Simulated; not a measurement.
## Profile along the Ti–O line in TiPbO3 (cubic perovskite)

TiPbO3 (cubic perovskite)

```
CELL_PARAMETERS angstrom
      3.93504     0.00000     0.00000
      0.00000     3.93504     0.00000
      0.00000     0.00000     3.93504
ATOMIC_POSITIONS crystal
  Pb 0.00000 0.00000 0.00000
  Ti 0.50000 0.50000 0.50000
  O  0.00000 0.50000 0.50000
  O  0.50000 0.50000 0.00000
  O  0.50000 0.00000 0.50000
```

Fields along a shortest Ti–O line of a {100} plane (1.97 Å), from Ti to O, interpolated on the slice's grid (step about 0.2 Å). Method: r2SCAN (plane waves to 500 eV, PAW, scalar-relativistic). k mesh 8×8×8. Inside the PAW spheres the values are not all-electron values, and peaks at nuclei hang on which shells count as valence. Spin-orbit coupling is left out, though Pb is heavy. This is a high-temperature form of TiPbO3. TiPbO3 is run without spin polarisation. TiPbO3 was relaxed with its symmetry unable to fall.

```json
[
 {"distance from Ti (Å)": "0.00", "valence electron density (e/Å³)": "9.96", "electron localisation function": "x"},
 {"distance from Ti (Å)": "0.20", "valence electron density (e/Å³)": "9.53", "electron localisation function": "x"},
 {"distance from Ti (Å)": "0.39", "valence electron density (e/Å³)": "7.33", "electron localisation function": "x"},
 {"distance from Ti (Å)": "0.59", "valence electron density (e/Å³)": "3.75", "electron localisation function": "0.66"},
 {"distance from Ti (Å)": "0.79", "valence electron density (e/Å³)": "1.26", "electron localisation function": "0.35"},
 {"distance from Ti (Å)": "0.98", "valence electron density (e/Å³)": "0.68", "electron localisation function": "0.20"},
 {"distance from Ti (Å)": "1.18", "valence electron density (e/Å³)": "1.02", "electron localisation function": "0.64"},
 {"distance from Ti (Å)": "1.38", "valence electron density (e/Å³)": "2.19", "electron localisation function": "0.81"},
 {"distance from Ti (Å)": "1.58", "valence electron density (e/Å³)": "4.62", "electron localisation function": "x"},
 {"distance from Ti (Å)": "1.77", "valence electron density (e/Å³)": "6.87", "electron localisation function": "x"},
 {"distance from Ti (Å)": "1.97", "valence electron density (e/Å³)": "7.60", "electron localisation function": "x"}
]
```

x: too close to a nucleus for the ELF to mean much.

Density on the Ti–O line (1.97 Å) at its midpoint: 0.68 e/Å³. ELF at that point: 0.20.
